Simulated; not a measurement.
Input:

Input:
```yaml
crystal:
  lattice:
    - [-1.571864755, 1.571864755, 1.571864755]
    - [1.571864755, -1.571864755, 1.571864755]
    - [1.571864755, 1.571864755, -1.571864755]
  atoms:
    - { symbol: Mo, position: [0.0, 0.0, 0.0] }
kpoints:
  mp_grid: { grid: [18, 18, 18] }
  band_path:
    path:
      - [[0.0, 0.0, 0.0], [0.5, -0.5, 0.5], [0.0, 0.0, 0.5], [0.0, 0.0, 0.0], [0.25, 0.25, 0.25], [0.5, -0.5, 0.5]]  # Γ-H-N-Γ-P-H
      - [[0.25, 0.25, 0.25], [0.0, 0.0, 0.5]]  # P-N
    npoints: 18
hamiltonian:
  xc: r2scan
  dispersion: d4
  pseudopotentials: { kind: paw }
scf:
  n_extra_bands: 8
  convergence: { dr2_threshold: 0.0000000001 }
  occupations: { method: gaussian, width: 0.1 }
checkpoint: { write: metal.run }
output:
  forces: true
  stress: true
  eigenvalues: true
  cutoff_correction: 700 eV
  dos:
    e_range: [-15.0, 12.0]
    de: 0.05
    nscf_kmesh: { grid: [28, 28, 28] }
    projected: { site_lists: { cell: [Mo] } }
```

Output (shortened):

```
Pseudopotential: Mo, paw, valence charge 14
Functional definition: r2SCAN
Crystal: 1 atoms, lattice volume = 15.535 Å³
Basis set: ecut = 500 eV, 381 PW (Γ), exchange–correlation on 80×80×80 points (64 copies of the dense FFT grid, shifted against one another)
Bands: 15, of which v1, the nominal top of the filled ones, is band 7 counted from 1 (6 counted from 0)
Symmetry: 48 space group operations
Space group: Im-3m (ITA 229), of the structure as read, at distance tolerance 2.5e-5 Å
k-points: 195 of 5832
SCF iter   1: F=—  HF=-4967.796097 eV  |F-HF|=—  |Δ(HF+E_count)|=         —  Δρ=9.35e-3  dr2=1.04e-2  dr2_τ=1.99e-2  ethr=1.77e-3  ⟨swp⟩=5.6  Hψ=16545  notcnv=0  defer=101
preconditioner: auto → none
SCF iter   2: F=—  HF=-4967.795669 eV  |F-HF|=—  |Δ(HF+E_count)|=   4.29e-4  Δρ=3.10e-3  dr2=3.04e-4  dr2_τ=4.04e-4  ethr=7.43e-5  ⟨swp⟩=2.3  Hψ=5705  notcnv=0  defer=236
SCF iter   3: F=—  HF=-4967.795906 eV  |F-HF|=—  |Δ(HF+E_count)|=   2.37e-4  Δρ=1.35e-3  dr2=5.16e-5  dr2_τ=1.37e-5  ethr=2.17e-6  ⟨swp⟩=1.8  Hψ=3552  notcnv=0  defer=236
SCF iter   4: F=—  HF=-4967.795964 eV  |F-HF|=—  |Δ(HF+E_count)|=   5.80e-5  Δρ=5.58e-5  dr2=1.49e-7  dr2_τ=4.20e-8  ethr=3.68e-7  ⟨swp⟩=2.5  Hψ=3657  notcnv=0  defer=236
SCF iter   5: F=—  HF=-4967.795965 eV  |F-HF|=—  |Δ(HF+E_count)|=   9.06e-7  Δρ=9.25e-6  dr2=3.28e-9  dr2_τ=5.60e-10  ethr=1.06e-9  ⟨swp⟩=2.4  Hψ=3936  notcnv=0  defer=236
SCF iter   6: F=-4967.795965 eV  HF=-4967.795965 eV  |F-HF|=1.46e-11  |Δ(HF+E_count)|=   4.29e-9  Δρ=5.94e-7  dr2=1.71e-11  dr2_τ=5.99e-12  ethr=1.00e-12  ⟨swp⟩=9.3  Hψ=12275  notcnv=0
SCF 1 converged in 6 iterations: F = -4967.795965 eV  dr2 = 1.71e-11
NSCF: frozen V_eff on 110 k-points
NSCF: frozen V_eff on 624 k-points
SCF converged after 6 iterations
Free energy (F): -4967.795965 eV
Harris-Foulkes:  -4967.795965 eV  (|F-HF|=1.46e-11)
Internal energy: -4967.793161 eV  (E = F + TS)
E sigma→0 (E₀):  -4967.794563 eV
Entropy (-TS):   -0.002804 eV (-2.804 meV/atom)
Estimated correction to a cutoff of 700 eV: -0.002846 eV
Fermi energy:    21.220032 eV
--- Per-component energies (eV) ---
  E_band       = -65.535887
  E_kinetic    = 440.199685
  E_local      = -776.728358  (includes V_loc(G=0)·N_el)
  E_nonlocal   = 142.211798
  E_hartree    = 256.385563
  E_xc         = -178.671103
  E_vxc        = -256.521574  (∫ρ·V_xc dr)
  E_paw        = -3217.180795  (= ΣΔE_a)
  E_vpaw       = -144.465643  (= ΣTr[D̂ρ^β])
  E_aug_tail   = 0.000003  (compensation charges beyond the density's cutoff)
  E_vtau       = 16.997098  (kinetic-family band-sum trace: ∫τ·v_τ [+ j·A + Jᵃ·Aᵃ] dr)
  E_ewald      = -1633.588319
  E_disp       = -0.200431  (pairwise vdW)
  E_core_change = -0.221204  (= ΣΔE_core)
  E_smearing   = -0.002804  (= −TS)
  E_closure    = 0.000000  (closes the sum)
  Σ components = -4967.795965   (vs F -4967.795965, Δ=0.00e0)
  [band-id]    e_kinetic+e_local+e_nonlocal+2·e_hartree+e_vxc+e_vpaw+e_augmentation_tail+e_vtau = -65.535864   (vs E_band -65.535887, Δ=2.30e-5)
--- Forces (eV/Å), atoms counted from 1 ---
  atom   1  Mo     0.00000000     0.00000000     0.00000000
  max |Σ_I F_I| component: 0.0 eV/Å
--- Stress (GPa, compression-positive) ---
       -0.001538       0.000000       0.000000
        0.000000      -0.001538       0.000000
        0.000000       0.000000      -0.001538
  P = ⅓ Tr σ = -0.0015 GPa (-0.015 kbar)
--- Band table (eV; the first three rows and the last of 195) ---
  k-point 0: bands = ["-42.0453", "-14.4877", "-14.4877", "-14.4877", "13.5418", "19.7725", "19.7725", "19.7725", "23.1233", "23.1233", "36.5294", "36.5294", "36.5294", "48.7008", "48.7008"]
  k-point 1: bands = ["-42.0366", "-14.5372", "-14.5028", "-14.4881", "13.6868", "19.6897", "19.7585", "19.9076", "22.9976", "23.1242", "36.6376", "36.7694", "36.8129", "47.5427", "48.3430"]
  k-point 2: bands = ["-42.0112", "-14.6782", "-14.5461", "-14.4891", "14.1004", "19.4595", "19.6989", "20.3070", "22.7189", "23.1328", "36.8975", "37.4687", "37.5174", "45.7977", "47.4431"]
  k-point 194: bands = ["-41.5401", "-15.5336", "-15.5336", "-15.5336", "15.5214", "15.5214", "25.3715", "25.3715", "25.3715", "30.7230", "30.7230", "30.7230", "42.3092", "42.6909", "42.6909"]
```

Cost: roughly 17 core-seconds on shared cores.

The cell was relaxed with r²SCAN+D4 under the symmetry of its start. The run is not spin-polarised. The pairwise dispersion correction was not fitted to metals. Spin–orbit coupling is left out wherever it is not named.

Potentials: the later of the program's two PAW sets.

The program is a plane-wave DFT code.
